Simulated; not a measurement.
**Rb2Al6Sb, settings compared**

Run with:

```bash
dft run input.yaml --threads 1 --pin off --max-ram 2560MiB --backend cpu --events-out ev --progress --plain --runs-dir out
```

input.yaml:

```yaml
crystal:
  lattice:
    - [0.0, 4.626372, 4.626372]
    - [4.626372, 0.0, 4.626372]
    - [4.626372, 4.626372, 0.0]
  atoms:
    - { symbol: Sb, position: [0.0, 0.0, 0.0] }
    - { symbol: Al, position: [0.7603, 0.2397, 0.2397] }
    - { symbol: Al, position: [0.2397, 0.7603, 0.2397] }
    - { symbol: Al, position: [0.2397, 0.7603, 0.7603] }
    - { symbol: Al, position: [0.7603, 0.2397, 0.7603] }
    - { symbol: Al, position: [0.2397, 0.2397, 0.7603] }
    - { symbol: Al, position: [0.7603, 0.7603, 0.2397] }
    - { symbol: Rb, position: [0.25, 0.25, 0.25] }
    - { symbol: Rb, position: [0.75, 0.75, 0.75] }
  symmetry: { tolerance: 0.0003 }
kpoints:
  mp_grid: { grid: [4, 4, 4], shift: [0, 0, 0] }
magnetization:
  spin_polarized: false
scf:
  occupations: { method: fermi_dirac }
hamiltonian:
  pseudopotentials: { kind: paw }
  xc: r2scan
basis:
  ecutwfc: 500
output:
  forces: true
  stress: true
  eigenvalues: true
```

Origin of the cell: a known structure type with other elements, at an estimated volume, so it need not be a known compound.

The smearing width isn't typed, so it takes its default of 0.1 eV.

Output of this run (shortened):

```
Pseudopotentials: kind: paw
Pseudopotential: Sb, paw, valence charge 15, recommended cutoff 500 eV (meta_gga), Sb.paw
Pseudopotential: Al, paw, valence charge 3, recommended cutoff 500 eV (meta_gga), Al.paw
Pseudopotential: Rb, paw, valence charge 9, recommended cutoff 500 eV (meta_gga), Rb.paw
Functional definition: r2SCAN
  exchange = r2scan_x(k0 = k0, k1 = k1, a1 = a1)
  correlation = r2scan_c
Crystal: 9 atoms, lattice volume = 198.039 Å³
Basis set: ecut = 500 eV, 5029 PW (Γ), exchange–correlation on 192×192×192 points (64 copies of the dense FFT grid, shifted against one another)
Bands: 35, of which v1, the nominal top of the filled ones, is band 26 counted from 1 (25 counted from 0)
Symmetry: 48 space group operations
[… 11 lines left out …]
Initial density: superposition of atomic densities (neutral atoms: chi_scale 0, normalization atom), corrected by the library's trained network
Functional: x = r2scan, c = r2scan; τ floored in thin density (d = 2e-4 eV/Å³)
SCF iter   1: F=—  HF=-16282.077354 eV  Δρ=4.52e-3  dr2=3.95e-2  dr2_τ=6.44e-2
SCF iter   2: F=—  HF=-16282.200531 eV  Δρ=3.08e-3  dr2=2.07e-2  dr2_τ=2.32e-4  defer=3
SCF iter   3: F=—  HF=-16282.201815 eV  Δρ=5.50e-4  dr2=1.34e-3  dr2_τ=3.73e-5  defer=3
SCF iter   4: F=—  HF=-16282.202059 eV  Δρ=2.86e-4  dr2=3.51e-4  dr2_τ=1.76e-6  defer=3
SCF iter   5: F=—  HF=-16282.202104 eV  Δρ=1.09e-4  dr2=4.79e-5  dr2_τ=8.77e-7  defer=3
SCF iter   6: F=—  HF=-16282.202039 eV  Δρ=2.99e-5  dr2=2.03e-6  dr2_τ=4.10e-8  defer=3
SCF iter   7: F=-16282.202040 eV  HF=-16282.202040 eV  Δρ=6.20e-6  dr2=8.28e-8  dr2_τ=3.75e-9
SCF 1 converged in 7 iterations: F = -16282.202040 eV  dr2 = 8.28e-8
SCF converged after 7 iterations
Free energy (F): -16282.202040 eV
Harris-Foulkes:  -16282.202040 eV  (|F-HF|=6.40e-8)
Internal energy: -16282.094852 eV  (E = F + TS)
E sigma→0 (E₀):  -16282.148446 eV
Entropy (-TS):   -0.107187 eV (-11.910 meV/atom)
Fermi energy:    7.791701 eV
--- Per-component energies (eV) ---
  E_band       = -281.743210
  E_kinetic    = 753.739383
  E_local      = -3424.554389  (includes V_loc(G=0)·N_el)
  E_nonlocal   = 782.417708
  E_hartree    = 1391.042652
  E_xc         = -601.929452
  E_vxc        = -596.862163  (∫ρ·V_xc dr)
  E_paw        = -12715.439058  (= ΣΔE_a)
  E_vpaw       = -608.829901  (= ΣTr[D̂ρ^β])
  E_aug_tail   = -0.000006  (compensation charges beyond the density's cutoff)
  E_vtau       = 30.252233  (kinetic-family band-sum trace: ∫τ·v_τ [+ j·A + Jᵃ·Aᵃ] dr)
  E_ewald      = -2467.223225
  E_core_change = -0.148466  (= ΣΔE_core)
  E_smearing   = -0.107187  (= −TS)
  Σ components = -16282.202040   (vs F -16282.202040, Δ=0.00e0)
--- Forces (eV/Å), atoms counted from 1 ---
  atom   1  Sb    -0.000000     0.000000     0.000000
[… 3 lines left out …]
  atom   5  Al     0.000000    -6.703823    -0.000000
  atom   6  Al     0.000000    -0.000000     6.703823
  atom   7  Al     0.000000    -0.000000    -6.703823
  atom   8  Rb    -0.000000     0.000000     0.000000
  atom   9  Rb     0.000000    -0.000000    -0.000000
  max |Σ_I F_I| component: 2.66e-15 eV/Å
--- Stress (GPa, compression-positive) ---
       28.650268       0.000000      -0.000000
        0.000000      28.650268      -0.000000
       -0.000000       0.000000      28.650268
  P = ⅓ Tr σ = 28.6503 GPa (286.503 kbar)
```

The same input was run again with these changes:

1. `kpoints.mp_grid.grid` [4, 4, 4] → [3, 3, 3]; `accuracy` default → high; `scf.eigensolver.kind` default → davidson; `basis.precision` default → f64
2. `scf.mixing.preconditioner` default → none
3. `hamiltonian.xc` r2scan → pbe; `total_charge` default → -1
4. `basis.ecutwfc` 500 → "40 Ry/bohr"; `scf.max_iter` default → 80

```
 run            end  SCF iterations  P (GPa)  max force component (eV/Å)  moment (μB)  ΔE(σ→0) (meV/atom)
base      converged               7    28.65                       6.704            –                   0
   1      converged              10    28.88                       6.900            –               -0.87
   2      converged               7    28.65                       6.704            –                0.00
   3      converged               8        –                       6.729            –                   –
   4  input refused               0        –                           –            –                   –
```

Energies are compared only where functional, datasets, charge and starting cell are the same.

Not properties of the system: run 1 (too coarse or loose: `kpoints.mp_grid.grid` = [3, 3, 3]).

Caveats of the base run: no moments, though an odd count or open d shells may carry them; no spin-orbit coupling, though heavy elements are present; the given cell is far from equilibrium, with atoms too close or a volume far off.

Run 1: the k mesh is coarse if the cell is a metal.
Run 3: charged cell with a uniform background, whose pressure depends on convention.

The base run took 9.8 s on 1 thread of Arm Neoverse V2, with other jobs on the host, peak memory 0.98 GiB, from the program's own first density.
